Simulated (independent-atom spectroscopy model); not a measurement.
Photoelectron survey of ThTe

Material: ThTe, density 10.654 g/cm³ (from a cell in the Crystallography Open Database). Simulated survey. Each area is atoms × Dirac-Hartree-Slater cross section × dipole angular factor (unpolarised light) × TPP-2M mean free path, with flat transmission and tabulated elemental binding energies, so there are no chemical shifts. The TPP-2M gap parameter is set to 0, which shortens the paths if the solid is an insulator. Listed are full shells bound by more than 14 eV, with kinetic energy above 150 eV and area above 1 % of the strongest (a doublet is listed only if both partners pass the cuts on binding and kinetic energy, and then whole if its stronger partner passes 1 %); Auger lines and the 2s levels of N, O and F are left out, and shallow levels are bands in real solids.

Input settings:

```yaml
task: "xps"
elements: ["Th", "Te"]
counts: [1, 1]
density: 10.654   # g/cm^3
photon_energy: 1253.6   # eV
source_analyser_angle: 54.7   # deg
valence_electrons: 10
tpp_gap_parameter: 0.0   # eV
```

Conditions: photon energy 1253.6 eV, 54.7° between source and analyser.

```
binding energy (eV)  assignment  relative intensity
               16.6    Th 6p3/2                 1.6
               24.5    Th 6p1/2                0.55
               40.4    Te 4d5/2                11.0
               41.9    Te 4d3/2                 7.6
               85.4    Th 5d5/2                13.4
               92.5    Th 5d3/2                 9.0
              103.3       Te 4p                13.5
              169.4       Te 4s                 3.7
              182.0    Th 5p3/2                 8.1
              229.0    Th 5p1/2                 2.3
              290.0       Th 5s                 2.6
              333.1    Th 4f7/2               100.0
              342.4    Th 4f5/2                77.5
              573.0    Te 3d5/2                62.1
              583.4    Te 3d3/2                42.3
              675.2    Th 4d5/2                39.8
              712.1    Th 4d3/2                24.6
              820.8    Te 3p3/2                21.8
              870.8    Te 3p1/2                 9.4
             1006.0       Te 3s                 5.2
```

**Question.** How do the shares of the listed intensity compare with the atomic fractions?

**Answer.** Th: 61.3 % of the intensity, 50.0 % of the atoms; Te: 38.7 % of the intensity, 50.0 % of the atoms. Subshell cross sections and mean free paths differ from peak to peak.
